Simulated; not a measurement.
# AlCu5: balancing the decomposition

All numbers below come from an electronic-structure code, DFT PBE, scalar-relativistic, plane waves, PAW. All cells share a 420 eV cutoff and Γ-centred k meshes spaced at most about 0.3 Å⁻¹ (about 0.25 or finer for metals, 2π included). No spin polarisation.

Formation energies are uncorrected and refer to the elements' standard structures at the same level.

These are static total energies at zero pressure.

A trial structure of AlCu5 (reached from: Al and Cu ordered on fcc sites; relaxed: space group Pmmm (No. 47), a = 2.655 Å, b = 3.576 Å, c = 7.835 Å) has a formation energy of -0.088 eV/atom. At its composition the lowest mixture among the elements and 6 reference phases computed alike (others may be missing) consists of these:

```
       phase             source  ΔE_f (eV/atom)
  Cu (solid)            element           0.000
AlCu3 (Pmmn)  Materials Project          -0.192
```

Q: Write the balanced decomposition and find its energy per atom, per formula unit and per mole of formula units.

A: Balancing Al and Cu gives AlCu5 → 2 Cu + AlCu3. The left side holds 6 atoms, and the products take 2/6 (Cu) and 4/6 (AlCu3) of them. The mixture therefore lies at 2/6 × (0.000) + 4/6 × (-0.192) = -0.128 eV/atom. The reaction energy is -0.128 − (-0.088) = -0.040 eV/atom. Times 6 atoms that is -0.240 eV per AlCu5, and times 96.485 it is -23 kJ per mole of AlCu5. Decomposition is downhill, so the trial structure is unstable against this mixture.
